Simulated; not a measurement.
Input file for the program:

Input:
```yaml
crystal:
  lattice:
    - [0.0, 2.0053503199, 2.0053503199]
    - [2.0053503199, 0.0, 2.0053503199]
    - [2.0053503199, 2.0053503199, 0.0]
  atoms:
    - { symbol: Li, position: [0.0, 0.0, 0.0] }
    - { symbol: F, position: [0.5, 0.5, 0.5] }
kpoints:
  mp_grid: { grid: [9, 9, 9] }
hamiltonian:
  xc: hse06
  pseudopotentials: { kind: paw }
scf:
  occupations: { method: fixed }
checkpoint: { read: static.run }
output: { bader: true, populations: true }
```

Output (shortened):

```
WARN checkpoint.read: basis.xc_grid differs: saved 2, current 1 (points along each axis for each point of the dense box …
WARN checkpoint.read: where the exact-exchange loop starts from the saved orbitals it accepts no state on its first cycle, because this run solves another …
Pseudopotential: Li, paw, valence charge 3
Pseudopotential: F, paw, valence charge 7
Functional definition: HSE06
davidson cushion auto → on  (no smearing: the cushion is to keep the highest requested band from converging to the state above it …
Crystal: 2 atoms, lattice volume = 16.129 Å³
Basis set: ecut = 420 eV, 331 PW (Γ)
Bands: 9, of which v1, the nominal top of the filled ones, is band 5 counted from 1 (4 counted from 0)
Symmetry: 48 space group operations
Space group: Fm-3m (ITA 225), of the structure as read, at distance tolerance 2.5e-5 Å
k-points: 35 of 729
Exchange kernel: α = 0.2500, screened, ω = 0.2079 Å⁻¹, Wigner–Seitz truncation, v(0) = 1046.8171 eV·Å³, q-mesh 9×9×9, nearest image of the exchange supercell L …
Frozen-core exchange: fock
iter 1 solved again at ethr=1.19e-10 eV; its pass at ethr=1.00e-1 eV (dr2=1.19e-8 eV) is discarded
SCF iter   1: F=—  HF=-1016.118803 eV  |F-HF|=—  |Δ(HF+E_count)|=         —  Δρ=2.40e-5  dr2=4.69e-8  ethr=1.19e-10  ⟨swp⟩=4.8  Hψ=1866  notcnv=0  reapply=1
preconditioner: auto → none
SCF iter   2: F=-1016.118803 eV  HF=-1016.118803 eV  |F-HF|=3.12e-10  |Δ(HF+E_count)|=   5.40e-9  Δρ=8.20e-6  dr2=8.55e-9  ethr=1.19e-10  ⟨swp⟩=3.4  Hψ=1068  notcnv=0
SCF 1 converged in 2 iterations: F = -1016.118803 eV  dr2 = 8.55e-9
hybrid outer 1: dexx = +1.355e-8 eV, tail = 7.20e-7 eV
Crystal: 2 atoms, lattice volume = 16.129 Å³
Exchange kernel: α = 0.2500, screened, ω = 0.2079 Å⁻¹, Wigner–Seitz truncation, v(0) = 1046.8171 eV·Å³, q-mesh 9×9×9, nearest image of the exchange supercell L …
Frozen-core exchange: fock
SCF iter   1: F=—  HF=-1016.118812 eV  |F-HF|=—  |Δ(HF+E_count)|=         —  Δρ=3.54e-5  dr2=9.93e-8  ethr=3.60e-8  ⟨swp⟩=2.0  Hψ=770  notcnv=0
preconditioner: auto → none
iter 2 solved again at ethr=7.08e-11 eV; its pass at ethr=9.72e-10 eV (dr2=7.08e-9 eV) is discarded
SCF iter   2: F=-1016.118812 eV  HF=-1016.118812 eV  |F-HF|=6.84e-9  |Δ(HF+E_count)|=   2.79e-8  Δρ=8.64e-6  dr2=8.18e-9  ethr=7.08e-11  ⟨swp⟩=2.0  Hψ=1659  notcnv=0
SCF 2 converged in 2 iterations: F = -1016.118812 eV  dr2 = 8.18e-9
hybrid outer 2: dexx = +1.166e-8 eV, tail = 2.03e-8 eV, Δε = 1.09e-3 eV (about 4.58e-4 eV left of the loop's levels)
hybrid SCF converged: 2 outer / 4 inner (+0 warm-up), last move |dexx| = 1.17e-8 eV, tail = 2.03e-8 eV
Stability not checked (fock_operator)
Free energy (F): -1016.118812 eV
Frozen-core exchange: fock
Harris-Foulkes:  -1016.118812 eV  (|F-HF|=6.84e-9)
Internal energy: -1016.118812 eV  (E = F + TS)
E sigma→0 (E₀):  -1016.118812 eV
Fermi energy:    -0.620836 eV
--- Per-component energies (eV) ---
  E_band       = -141.595596
  E_kinetic    = 232.659753
  E_local      = -638.695977  (includes V_loc(G=0)·N_el)
  E_nonlocal   = 39.011348
  E_hartree    = 224.500453
  E_xc         = -73.766792
  E_vxc        = -93.819705  (∫ρ·V_xc dr)
  E_exx        = -38.410086  (= α·E_x^exact, valence–valence)
  E_paw        = -201.856694  (= ΣΔE_a)
  E_vpaw       = -52.931477  (= ΣTr[D̂ρ^β])
  E_aug_tail   = 0.002135  (compensation charges beyond the density's cutoff)
  E_ewald      = -559.532754
  E_core_change = -0.030198  (= ΣΔE_core)
  E_smearing   =  0.000000  (= −TS)
  E_closure    =  0.000000  (closes the sum)
  Σ components = -1016.118812   (vs F -1016.118812, Δ=1.14e-13)
  [band-id]    e_kinetic+e_local+e_nonlocal+2·e_hartree+e_vxc+2·e_exx+e_vpaw+e_augmentation_tail = -141.593189   (vs E_band -141.595596, Δ=2.41e-3)
--- Band table (eV; the first three rows and the last of 35) ---
  k-point 0: bands = ["-43.5316", "-22.2244", "-0.6208", "-0.6208", "-0.6208", "10.9003", "26.2600"]
  k-point 1: bands = ["-43.5243", "-22.1741", "-0.9877", "-0.6516", "-0.6516", "11.2675", "23.0079"]
  k-point 2: bands = ["-43.5057", "-22.0429", "-1.8396", "-0.7277", "-0.7277", "12.0287", "20.4114"]
  k-point 34: bands = ["-43.4521", "-21.5301", "-2.9665", "-2.5913", "-1.4421", "16.5752", "17.1817"]
  guard bands above this table: 2 of the run's 9 bands. The solve was not asked for them (output.publish_guard_bands: true or output.eigenvalues …
--- Löwdin populations: 2 sites ---
  site symbol       q [e]
     0     Li      2.2047
     1      F      7.7445
  spilling = 0.005079 (of n_electrons = 10.000000)
--- Bader charges: 2 sites ---
  site symbol  charge [e]  shift [e]
     0     Li      0.9113     0.0009
     1      F     -0.9113     0.0009
  shift: an alarm, by how much a part of what the PAW files miss would move the charge. Where it is large, compare
  with a run on PAW files of another source; a small one proves nothing
  estimated error of the sums over rays = 5.5e-5 e
```

Cost: roughly 19 core-seconds on shared cores.

Symmetry was held in the HSE06 relaxation.

Potentials: the later of the program's two PAW sets.

The program is a plane-wave DFT code.
